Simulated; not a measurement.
A relaxed structure of WC. Space group P-6m2 (No. 187), AFLOW prototype AB_hP2_187_d_a (B_h, as in WC). Calculation: r2SCAN (plane waves to 500 eV, PAW, scalar-relativistic).

```cif
data_CW
_chemical_formula_sum 'W1 C1'
_space_group_name_H-M_alt 'P 1'
_space_group_IT_number 1
_cell_length_a 2.91259
_cell_length_b 2.91259
_cell_length_c 2.83672
_cell_angle_alpha 90.000
_cell_angle_beta 90.000
_cell_angle_gamma 120.000
loop_
_space_group_symop_operation_xyz
  'x, y, z'
loop_
_atom_site_label
_atom_site_type_symbol
_atom_site_fract_x
_atom_site_fract_y
_atom_site_fract_z
_atom_site_occupancy
W1 W 0.66667 0.33333 0.00000 1
C1 C 0.33333 0.66667 0.50000 1
```

- Volume per atom: 10.42 Å³
- Band gap: zero (metallic)
- Density of states at the Fermi level: about 0.13 states/eV/atom (0.05 eV Fermi–Dirac broadening, 18×18×16 k-mesh)
- Shortest distances: C–W 2.20 Å; W–W 2.84 Å; C–C 2.84 Å
- k-mesh: 18×18×16

Band energies at high-symmetry points (eV from the Fermi level; labels of this space group; no spin-orbit coupling), from −5 eV up to 3.1 eV:

| point | energies |
|---|---|
| Γ | -4.46 -3.48 -3.48 0.11 |
| M | -3.72 -3.67 -0.52 2.49 |
| K | -4.68 -3.57 0.76 0.98 2.14 |
| A | -2.10 -2.10 -0.57 -0.57 |
| L | -4.48 -4.35 0.23 |
| H | -1.72 -0.72 |

No spin polarisation in the result.

It was reached from a disturbed copy of a Pm-3m (No. 221) cell (CsCl type), against which it lies -0.97 eV/atom.
